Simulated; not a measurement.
**Competing defect configurations in wurtzite ZnO, charge +1**

Calculated with an electronic-structure code (density functional theory, PAW, plane waves); no spin–orbit coupling unless a column names it. Supercell Zn48O48Na, charge +1, a = 9.690 Å, b = 11.189 Å, c = 10.429 Å, α = 90.00°, β = 90.00°, γ = 90.00°, the single k point (¼, ¼, ¼) without its symmetry partners. All starts hold the same atoms, so total energies compare directly. Each was relaxed with PBEsol in a fixed cell; other functionals are single points on PBEsol atoms.

Starts (places in fractions of the cell):
- start 1: Na started on a Zn site and Zn started in the widest void, 2.11 Å apart on the ideal sites at (0.500, 0.417, 0.499; 0.500, 0.250, 0.594)
- start 2: Na started midway between two neighbours at (0.500, 0.500, 0.469)
- start 3: Na started on an O site and O started in the widest void, 2.11 Å apart on the ideal sites at (0.500, 0.583, 0.439; 0.667, 0.500, 0.344)
- start 4: Na started at a second open point at (0.588, 0.539, 0.594)

Question: Which start is likely to end lowest, and by about how much?

Answer: PBEsol: start 4, by 0.61 eV over the next; r²SCAN: start 4, by 0.73 eV over the next; HSE06: start 4, by 0.81 eV over the next.

```
  start  PBEsol energy above the lowest (eV)  r²SCAN energy above the lowest (eV)  HSE06 energy above the lowest (eV)  moment (μB; PBEsol, HSE06)     nearest atoms at the end (Å)
start 1                                 0.61                                 0.73                                0.81                 0 (no spin)  O 2.05, O 2.24, O 2.24, Zn 2.41
start 2                                 0.61                                 0.73                                0.81                 0 (no spin)  O 2.05, O 2.23, O 2.23, Zn 2.41
start 3                                 0.71                                 0.84                                0.92                 0 (no spin)  O 2.03, O 2.17, O 2.21, Zn 2.42
start 4                                 0.00                                 0.00                                0.00                 0 (no spin)   O 2.14, O 2.15, O 2.15, O 2.33
```

The functionals agree on the lowest. By HSE06 the Boltzmann weight of the second against the lowest is about 8e-05 at 1000 K, before site counts and vibrations. In start 3 an atom moved over 1.2 Å, so the end is another structure than the start's name says.

Nearest atoms count from the first placed atom, else from the first vacant site. Each end is a point of small forces, not tested as a minimum, and a lower structure may exist that no start reached.

Timing: 12 timed runs behind this (inputs of 97 atoms) needed 9.7 to 87 s of wall time each (median 24 s), on one NVIDIA H100 GPU, with 4 threads of AMD EPYC 7R13. Among them: r2SCAN single point (4 runs), 9.7 to 14 s each; PBEsol relaxation (3 runs), 16 to 41 s each; HSE06 single point (4 runs), 76 to 87 s each. Launch command of the longest: `dft run in.yaml --threads 4 --pin off --max-ram 61750MiB --runs-dir r --events-out ev --progress --plain --backend cuda --devices 0, --max-vram 37GiB`. This isn't a like-for-like benchmark. The hosts were shared, so the times are rough. The program was a development build.
